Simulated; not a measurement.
CoF₆: relaxation

input.yaml:

```yaml
crystal:
  lattice:
    - [-0.049545, 3.633806, 3.92528]
    - [4.07084, -0.191242, 4.066977]
    - [4.00548, 3.710143, -0.125882]
  atoms:
    - { symbol: Co, position: [0.022821, 0.029042, 0.972381], spin: 3.0 }
    - { symbol: F, position: [0.702733, 0.286315, 0.25753] }
    - { symbol: F, position: [0.307676, 0.756301, 0.214405] }
    - { symbol: F, position: [0.283891, 0.697707, 0.726059] }
    - { symbol: F, position: [0.738918, 0.292653, 0.721288] }
    - { symbol: F, position: [0.287135, 0.187643, 0.757508] }
    - { symbol: F, position: [0.734812, 0.756176, 0.251276] }
kpoints:
  mp_grid: { grid: [4, 4, 4], shift: [0.0, 0.5, 0.5] }
magnetization:
  spin_polarized: true
scf:
  occupations: { method: fermi_dirac }
  lower_state_search: "off"
hamiltonian:
  pseudopotentials: { kind: paw }
  xc: pbe
  hubbard:
    sites: [{ species: Co, l: d, u_eff: 6.32 }]
    projectors: all-electron-ortho-atomic
basis:
  ecutwfc: 420
  fft_grid_basis: typed
relax:
  max_steps: 60
  cell: { p_target: 0.0 }
output:
  forces: true
  stress: true
  eigenvalues: true
  bader: false
  populations: true
  elf: true
  write_potential: true
  volumetric_format: npy
  dos:
    e_range: [-12, 8]
    de: 0.05
    projected: { site_lists: { Co: [Co], F: [F] } }
  write_density: true
checkpoint:
  read: saved_state
```

Run with:

```bash
dft run input.yaml --threads 2 --pin off --max-ram 4096MiB --backend cpu --events-out ev --progress --plain --runs-dir out
```

Origin of the cell: a cell with a point defect, so it need not be a known compound.

The smearing width isn't typed, so it takes its default of 0.1 eV.

The saved state is a converged single point of the same cell. Its moments changed on the way.

Steps («new basis» is an SCF on plane waves selected anew at the same cell):

```json
{"step": "1", "ΔF (meV/atom)": "0.0", "max force component (eV/Å)": "1.567", "P (GPa)": "-4.32", "volume (Å³)": "124.10", "SCF iterations": "29", "step was": "accepted"}
{"step": "2", "ΔF (meV/atom)": "-101.1", "max force component (eV/Å)": "1.555", "P (GPa)": "-3.31", "volume (Å³)": "116.77", "SCF iterations": "49", "step was": "accepted"}
{"step": "3", "ΔF (meV/atom)": "-196.0", "max force component (eV/Å)": "1.120", "P (GPa)": "-3.79", "volume (Å³)": "111.72", "SCF iterations": "51", "step was": "accepted"}
{"step": "4", "ΔF (meV/atom)": "-148.3", "max force component (eV/Å)": "9.091", "P (GPa)": "11.91", "volume (Å³)": "104.79", "SCF iterations": "35", "step was": "rejected"}
{"step": "5", "ΔF (meV/atom)": "-253.4", "max force component (eV/Å)": "1.347", "P (GPa)": "-1.78", "volume (Å³)": "109.21", "SCF iterations": "82", "step was": "accepted"}
{"step": "6", "ΔF (meV/atom)": "-273.9", "max force component (eV/Å)": "0.429", "P (GPa)": "2.54", "volume (Å³)": "108.21", "SCF iterations": "108", "step was": "accepted"}
{"step": "7", "ΔF (meV/atom)": "-280.0", "max force component (eV/Å)": "0.207", "P (GPa)": "1.39", "volume (Å³)": "114.22", "SCF iterations": "44", "step was": "accepted"}
{"step": "8", "ΔF (meV/atom)": "-281.0", "max force component (eV/Å)": "0.144", "P (GPa)": "0.67", "volume (Å³)": "121.15", "SCF iterations": "60", "step was": "accepted"}
{"step": "9", "ΔF (meV/atom)": "-279.8", "max force component (eV/Å)": "0.085", "P (GPa)": "-0.05", "volume (Å³)": "124.91", "SCF iterations": "40", "step was": "accepted"}
{"step": "10", "ΔF (meV/atom)": "-280.0", "max force component (eV/Å)": "0.081", "P (GPa)": "-0.02", "volume (Å³)": "124.71", "SCF iterations": "38", "step was": "accepted"}
{"step": "11", "ΔF (meV/atom)": "-280.1", "max force component (eV/Å)": "0.022", "P (GPa)": "0.01", "volume (Å³)": "125.08", "SCF iterations": "36", "step was": "accepted"}
{"step": "12", "ΔF (meV/atom)": "-280.3", "max force component (eV/Å)": "0.028", "P (GPa)": "-0.03", "volume (Å³)": "124.93", "SCF iterations": "52", "step was": "accepted"}
{"step": "13", "ΔF (meV/atom)": "-280.3", "max force component (eV/Å)": "0.011", "P (GPa)": "-0.01", "volume (Å³)": "124.97", "SCF iterations": "51", "step was": "accepted"}
{"step": "14", "ΔF (meV/atom)": "-280.3", "max force component (eV/Å)": "0.004", "P (GPa)": "-0.01", "volume (Å³)": "124.91", "SCF iterations": "38", "step was": "accepted"}
{"step": "15", "ΔF (meV/atom)": "-280.3", "max force component (eV/Å)": "0.004", "P (GPa)": "0.00", "volume (Å³)": "124.91", "SCF iterations": "70", "step was": "accepted"}
{"step": "16", "ΔF (meV/atom)": "-281.0", "max force component (eV/Å)": "0.004", "P (GPa)": "0.10", "volume (Å³)": "124.91", "SCF iterations": "37", "step was": "new basis"}
{"step": "17", "ΔF (meV/atom)": "-280.5", "max force component (eV/Å)": "0.006", "P (GPa)": "0.04", "volume (Å³)": "125.87", "SCF iterations": "12", "step was": "accepted"}
{"step": "18", "ΔF (meV/atom)": "-279.8", "max force component (eV/Å)": "0.029", "P (GPa)": "0.02", "volume (Å³)": "126.88", "SCF iterations": "46", "step was": "rejected"}
{"step": "19", "ΔF (meV/atom)": "-280.2", "max force component (eV/Å)": "0.004", "P (GPa)": "0.02", "volume (Å³)": "126.38", "SCF iterations": "86", "step was": "accepted"}
{"step": "20", "ΔF (meV/atom)": "-279.8", "max force component (eV/Å)": "0.005", "P (GPa)": "0.00", "volume (Å³)": "126.96", "SCF iterations": "44", "step was": "accepted"}
{"step": "21", "ΔF (meV/atom)": "-281.2", "max force component (eV/Å)": "0.005", "P (GPa)": "0.05", "volume (Å³)": "126.96", "SCF iterations": "33", "step was": "new basis"}
{"step": "22", "ΔF (meV/atom)": "-280.6", "max force component (eV/Å)": "0.012", "P (GPa)": "-0.01", "volume (Å³)": "128.03", "SCF iterations": "33", "step was": "accepted"}
{"step": "23", "ΔF (meV/atom)": "-280.5", "max force component (eV/Å)": "0.008", "P (GPa)": "0.00", "volume (Å³)": "128.16", "SCF iterations": "35", "step was": "accepted"}
{"step": "24", "ΔF (meV/atom)": "-281.3", "max force component (eV/Å)": "0.008", "P (GPa)": "0.03", "volume (Å³)": "128.16", "SCF iterations": "32", "step was": "new basis"}
{"step": "25", "ΔF (meV/atom)": "-281.0", "max force component (eV/Å)": "0.010", "P (GPa)": "-0.02", "volume (Å³)": "128.72", "SCF iterations": "33", "step was": "accepted"}
{"step": "26", "ΔF (meV/atom)": "-281.4", "max force component (eV/Å)": "0.010", "P (GPa)": "-0.01", "volume (Å³)": "128.72", "SCF iterations": "34", "step was": "new basis"}
{"step": "27", "ΔF (meV/atom)": "-281.3", "max force component (eV/Å)": "0.003", "P (GPa)": "-0.01", "volume (Å³)": "129.01", "SCF iterations": "35", "step was": "accepted"}
{"step": "28", "ΔF (meV/atom)": "-281.5", "max force component (eV/Å)": "0.003", "P (GPa)": "0.00", "volume (Å³)": "129.01", "SCF iterations": "31", "step was": "new basis"}
{"step": "29", "ΔF (meV/atom)": "-281.4", "max force component (eV/Å)": "0.006", "P (GPa)": "-0.02", "volume (Å³)": "129.12", "SCF iterations": "32", "step was": "accepted"}
{"step": "30", "ΔF (meV/atom)": "-281.5", "max force component (eV/Å)": "0.006", "P (GPa)": "-0.02", "volume (Å³)": "129.12", "SCF iterations": "34", "step was": "new basis"}
```

The starting structure.

Space group P1 (No. 1); the run's cell has a = 5.349 Å, b = 5.757 Å, c = 5.461 Å, α = 61.33°, β = 64.04°, γ = 60.71°. Shortest distances: Co–F 1.73 Å, F–F 2.38 Å.

The relaxed structure.

Space group P-1 (No. 2); the run's cell has a = 5.578 Å, b = 5.732 Å, c = 5.592 Å, α = 60.44°, β = 62.62°, γ = 59.94°. Shortest distances: Co–F 1.77 Å, F–F 2.48 Å.

```
CELL_PARAMETERS angstrom
-0.04707 3.83992 4.04590
4.04055 -0.06294 4.06532
4.04496 3.86047 -0.07107
ATOMIC_POSITIONS crystal
Co 0.01114 0.00081 0.98578
F 0.79668 0.22159 0.19962
F 0.24300 0.77727 0.21446
F 0.22564 0.78007 0.77191
F 0.77927 0.22439 0.75712
F 0.23056 0.21306 0.76721
F 0.79171 0.78864 0.20435
```

* Free energy lowered by: 281.5 meV/atom
* Volume change: 4.05 %
* Final pressure: -0.02 GPa
* Relaxation steps listed: 30
* Gap on the mesh: none (metal)
* Site moments at the end (small spheres, which read low): Co1 +1.8 μB
* Total moment: 2.97 μB

Caveats: the exchange-correlation potential is rough where the density is thin; the k mesh is coarse if the cell is a metal; the magnetic state was chosen at the start cell and may not be the lowest after relaxing; the program can leave such a cell on a higher state.

The run took 32 min on 2 threads of Arm Neoverse V2 (shared host), peak memory 0.94 GiB, from a saved density.
